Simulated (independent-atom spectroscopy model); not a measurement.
Simulated: specular X-ray reflectivity by Parratt recursion with Névot-Croce roughness and Henke factors; no beam divergence or background; θ is the grazing angle of incidence, not 2θ. Photon energy 8047.8 eV (λ = 1.5406 Å).

Q: A film of LiF lies on SrTiO₃ (density 5.12 g/cm³, roughness 0.65 nm). What thickness, density and surface roughness give this curve?

| θ (°) | log₁₀ R |
| --- | --- |
| 0.1 | 0.00 |
| 0.15 | 0.00 |
| 0.2 | -0.01 |
| 0.25 | -0.04 |
| 0.3 | -0.19 |
| 0.35 | -0.89 |
| 0.4 | -2.16 |
| 0.45 | -2.23 |
| 0.5 | -1.89 |
| 0.55 | -2.15 |
| 0.6 | -3.08 |
| 0.65 | -3.38 |
| 0.7 | -2.70 |
| 0.75 | -2.74 |
| 0.8 | -3.26 |
| 0.85 | -4.64 |
| 0.9 | -3.44 |
| 0.95 | -3.23 |
| 1 | -3.47 |
| 1.05 | -4.27 |
| 1.1 | -4.26 |
| 1.15 | -3.74 |
| 1.2 | -3.74 |
| 1.25 | -4.13 |
| 1.3 | -4.81 |
| 1.35 | -4.31 |
| 1.4 | -4.08 |
| 1.45 | -4.22 |
| 1.5 | -4.70 |
| 1.55 | -4.85 |
| 1.6 | -4.49 |
| 1.65 | -4.44 |
| 1.7 | -4.67 |
| 1.75 | -5.03 |
| 1.8 | -4.91 |
| 1.85 | -4.73 |
| 1.9 | -4.79 |
| 1.95 | -5.04 |
| 2 | -5.19 |
| 2.05 | -5.05 |
| 2.1 | -4.99 |
| 2.15 | -5.11 |
| 2.2 | -5.30 |
| 2.25 | -5.32 |
| 2.3 | -5.24 |
| 2.35 | -5.25 |
| 2.4 | -5.37 |
| 2.45 | -5.48 |
| 2.5 | -5.46 |
| 2.55 | -5.43 |

A: The curve was made with thickness 19 nm, density 2.64 g/cm³ and roughness 0.12 nm. In a fit the fringe spacing fixes the thickness, the fringe contrast the density (the film is lighter than the substrate, whose critical angle can dominate), and the decay at high angle the roughness. Three successive clear minima on this grid, from 2° to 2.45°, give λ/(2Δsin θ) ≈ 20 nm without a refraction correction.
